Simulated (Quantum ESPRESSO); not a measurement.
```yaml
crystal:
  lattice:
    - [2.40127, 1.38637, 4.15377]
    - [-2.40127, 1.38637, 4.15377]
    - [0.00000, -2.77274, 4.15377]
  atoms:
    - { symbol: Li, position: [0.50000, 0.50000, 0.50000] }
    - { symbol: P, position: [0.00000, 0.00000, 0.00000] }
    - { symbol: F, position: [0.67097, 0.89288, 0.21301] }
    - { symbol: F, position: [0.32903, 0.10712, 0.78699] }
    - { symbol: F, position: [0.21301, 0.67097, 0.89288] }
    - { symbol: F, position: [0.78699, 0.32903, 0.10712] }
    - { symbol: F, position: [0.89288, 0.21301, 0.67097] }
    - { symbol: F, position: [0.10712, 0.78699, 0.32903] }
```
The cell was made here from a computed Materials Project entry: F3 and its equivalents moved by 0.04 Å along (-0.77, 0.63, 0.13), space group kept. The parent is LiPF6 in R-3; whether this form has been observed was not checked. Stability against distortions was not tested.

A lattice sum over point charges, one formal value an element (Li +1, P +5, F -1), with no Sternheimer factor, costs far less than a self-consistent run. Taken along the main axis of each site's self-consistent tensor, it gives:

```
site                        V along that axis, point charges (a.u.)
--------------------------  ---------------------------------------
F (atoms 3, 4, 5, 6, 7, 8)                                    0.343
```

Q: How do the values of the PAW reconstruction of the field gradient on a scalar-relativistic PBE ground state (a modified build of Quantum ESPRESSO, JTH datasets) compare?

A: 
| site | Vzz, PAW (a.u.) | PAW over point charges |
|---|---|---|
| F | 2.032 | 5.9 |
  Cores are frozen. Against all-electron runs on small test molecules, this scheme's |Vzz| missed by −6 to +4 % (−29 % in KF) on F.
